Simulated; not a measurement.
## Elastic constants of NbCd₃: input and output

The calculation used DFT PBE, scalar-relativistic, plane waves, PAW.

Launched with:
```bash
dft run input.yaml --threads 1 --pin off --max-ram 3072MiB --backend cpu --events-out ev --progress --plain --runs-dir out
```

Input (bare energies are in eV):
```yaml
crystal:
  lattice:
    - [4.3102409532, 0.0, 0.0]
    - [0.0, 4.3102409532, 0.0]
    - [0.0, 0.0, 4.3102409532]
  atoms:
    - { symbol: Nb, position: [0.0, 0.0, 0.0] }
    - { symbol: Cd, position: [0.0, 0.5, 0.5] }
    - { symbol: Cd, position: [0.5, 0.0, 0.5] }
    - { symbol: Cd, position: [0.5, 0.5, 0.0] }
basis:
  ecutwfc: 420
kpoints:
  mp_grid: { grid: [10, 10, 10] }
hamiltonian:
  xc: pbe
scf:
  occupations: { method: fermi_dirac, width: 0.15 }
output:
  forces: true
  stress: true
  eigenvalues: true
elastic:
  mode: relaxed_ion
  amplitude: 0.005
  stencil: two_point
```

From the output:
```
--- Elastic constants: 2 strain directions × 2 members + reference (group order 48) ---
  dense FFT box of the reference and of every strained cell: 30×30×30
  strains applied: 11, 23; error gains: componentwise 1.00 (the most a stress slope's error grows in a printed constant), spectral 1.73 (1 for all six strains in a standard setting)
  C = ∂σ_k/∂η_j (tension-positive GPa; Voigt order 11 22 33 23 13 12):
       135.613     71.598     71.598     -0.000     -0.000     -0.000
        71.598    135.613     71.598     -0.000     -0.000     -0.000
        71.598     71.598    135.613     -0.000     -0.000     -0.000
        -0.000     -0.000     -0.000     61.161      0.000      0.000
         0.000      0.000     -0.000      0.000     61.161      0.000
        -0.000     -0.000      0.000      0.000      0.000     61.161
  reference stress σ⁰ (GPa):      0.001      0.001      0.001     -0.000     -0.000     -0.000
  C* (energy form; C + prestress term) asymmetry max|C*_kj − C*_jk| = 1.158e-17 GPa — a small one proves nothing (zero by symmetry where the batch's group is 432, −43m or m−3m); a large one is finite-difference/SCF noise where every solve ...
  moduli (Voigt/Reuss/Hill, GPa): K = 92.94/92.94/92.94   G = 49.50/44.83/47.16   E = 121.02   ν = 0.283
  mechanically stable: yes (min eigenvalue of sym C = 61.16 GPa)
  strain η (Voigt 11):  stress-route row diagonal C_11 = 135.61 GPa, energy-path curvature d²(F+E_count+ΔE)/dδ²/Ω₀ = 135.63 GPa
         δ    σ_11 (GPa) F (eV) n_scf n_hpsi n_pw
    -5.000e-3      -0.6859      -29315.1714467      11  108605   1588   relax 0 steps, max|allowed force component| 7.57e-29 eV/Å
     5.000e-3       0.6702      -29315.1714579       7   85812   1596   relax 0 steps, max|allowed force component| 1.53e-28 eV/Å
  strain η (Voigt 23):  stress-route row diagonal C_44 = 61.16 GPa, energy-path curvature d²(F+E_count+ΔE)/dδ²/Ω₀ = 61.17 GPa
         δ    σ_23 (GPa) F (eV) n_scf n_hpsi n_pw
    -5.000e-3      -0.3058      -29315.1719172      10  149261   1596   relax 0 steps, max|allowed force component| 1.51e-28 eV/Å
     5.000e-3       0.3058      -29315.1719172       7  132008   1596   relax 0 steps, max|allowed force component| 5.21e-29 eV/Å
```

It took 2.4 min on 1 thread of Arm Neoverse V1, with other jobs on the host, peak memory 0.74 GiB.

In a metal, frequencies and elastic constants depend on the k mesh and the smearing, soft modes and shear constants most.